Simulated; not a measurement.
The start is a generated trial cell of GeS in the MnP structure type. A full variable-cell relaxation at zero pressure is run with PBE (plane waves to 420 eV, PAW, scalar-relativistic). The first steps use a coarse 4×7×4 k-mesh.

The start:
```
CELL_PARAMETERS angstrom
      5.46611     0.00000     0.00000
      0.00000     3.31642     0.00000
      0.00000     0.00000     6.15605
ATOMIC_POSITIONS crystal
  Ge 0.50560 0.25000 0.69520
  Ge 0.00560 0.25000 0.80480
  Ge 0.49440 0.75000 0.30480
  Ge 0.99440 0.75000 0.19520
  S  0.68790 0.25000 0.06960
  S  0.18790 0.25000 0.43040
  S  0.31210 0.75000 0.93040
  S  0.81210 0.75000 0.56960
```

Task: What pressure does the first self-consistent step give?

Result: +46.7 GPa (positive: the cell is compressed).

Task: How does the volume per atom move from start to end?

Result: +57.4 %, from 13.95 to 21.96 Å³/atom.

Task: How do the shortest distances between atoms change?

Result: The closest pairs of elements (up to four, under 3.6 Å), start → end: Ge–S 2.38 → 2.45 Å; S–S 2.78 → 3.51 Å; Ge–Ge 2.82 → 3.38 Å.

Task: Is the relaxed structure metallic? Give its gap.

Result: 0.81 eV, indirect (valence top at Γ, conduction bottom at 75 % of the way from Γ to Z) (no spin-orbit coupling).

Task: What does it relax into? Give the structure.

Result: 
Space group Pnma (No. 62); a = 8.2315 Å, b = 3.6412 Å, c = 5.8618 Å, α = β = γ = 90.00°

```csv
atom,site,symmetry,x,y,z
Ge,4c,.m.,0.0192,0.7500,0.2581
S,4c,.m.,0.1730,0.2500,0.0793
```

The space group stays Pnma (No. 62) (the run could not lower it), with 8 atoms in the primitive cell. Final values are on a 4×9×6 k-mesh of the relaxed cell. No spin polarisation in the result.

The run could not lose the symmetry of its start.

The first start was generated by placing the elements on the sites of a structure type. A measured structure of GeS has the same space group, Pnma (No. 62); the sites were not compared with it.
